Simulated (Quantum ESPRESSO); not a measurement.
**Kohn-Sham bands of PbI2 (R-3m)**

```
PbI2
1.0
   -2.31330     4.00675     0.00000
   -4.62660     0.00000     0.00000
   -2.31330     1.33558     7.34786
Pb I
1 2
Direct
  0.00000   0.00000   0.00000
  0.24865   0.24865   0.25404
  0.75135   0.75135   0.74596
```

Cell from Materials Project (mp-22883), symmetrised, no further relaxation. COD (Crystallography Open Database) has the formula in 4 space groups, this one among them (matched by group alone). Method: PBEsol plane waves in Quantum ESPRESSO 7.5 (PseudoDojo norm-conserving files, 56 Ry, no spin polarisation, no spin-orbit coupling), Bloch states on a 8×8×8 mesh through Γ, Wannier90 4.0.1. Density: 8×8×8 mesh, cold smearing 0.01 Ry. Spin-orbit coupling is left out although heavy elements are present.

Energies are relative to the valence-band maximum; weights are on the orthonormalised atomic waves of the pseudopotential files, averaged over the group. 28 electrons a cell are treated as valence.

```csv
bands,from (eV),to (eV),filling,weight on atomic waves
1–5,-15.93,-15.87,filled,…
6–7,-11.87,-11.11,filled,…
8,-7.29,-6.63,filled,…
9–14,-2.96,0.00,filled,…
15–17,2.28,4.41,empty,…
```

**Question.** Which atomic shells make up each group?

**Answer.** 
- 1–5, weight on atomic waves: Pb 5d 100 %
- 6–7, weight on atomic waves: I 5s 90 %, Pb 6p 6 %
- 8, weight on atomic waves: Pb 6s 80 %, I 5p 13 %, I 5s 6 %
- 9–14, weight on atomic waves: I 5p 85 %, Pb 6p 12 %
- 15–17, weight on atomic waves: Pb 6p 68 %, I 5p 24 %

The Kohn-Sham gap over both meshes and the path is 2.28 eV.
